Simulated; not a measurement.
MgTe:
```xyz
2
Lattice="0.0000 3.2319 3.2319 3.2319 0.0000 3.2319 3.2319 3.2319 0.0000" Properties=species:S:1:pos:R:3 pbc="T T T"
Te     4.8479     4.8479     4.8479
Mg     0.0000     0.0000     0.0000
```

Relaxed with HSE06. Special points in fractions of this cell's reciprocal vectors: Γ (0.000, 0.000, 0.000); X (0.500, 0.000, 0.500); U (0.625, 0.250, 0.625); K (0.375, 0.375, 0.750); L (0.500, 0.500, 0.500); W (0.500, 0.250, 0.750).

Problem. List the band energies nearest the valence-band maximum at these points for the unnamed program at the HSE06 level (PAW).

Solution. In eV from the valence-band maximum; about four levels below and three above (degenerate sets whole), none deeper than 8.9 eV; points with the same levels are listed once.

| k | below | above |
|---|---|---|
| Γ | 0.00 0.00 0.00 | 3.27 6.38 6.38 6.38 |
| X | -3.30 -1.28 -1.28 | 3.57 4.34 10.78 10.78 |
| U | -3.02 -2.08 -1.03 | 4.22 6.10 8.94 |
| L | -3.49 -0.45 -0.45 | 4.06 6.41 6.41 |
| W | -2.90 -2.02 -1.54 | 5.35 6.62 7.16 |

Space group F-43m (zinc blende). The HSE06 relaxation kept the symmetry of its start. The hybrid was solved on a coarse mesh, the path and, where they were found, the r²SCAN edge points; its band edges are the extreme levels among these. Spin–orbit coupling is left out wherever it is not named.

Potentials: the later of the program's two PAW sets.
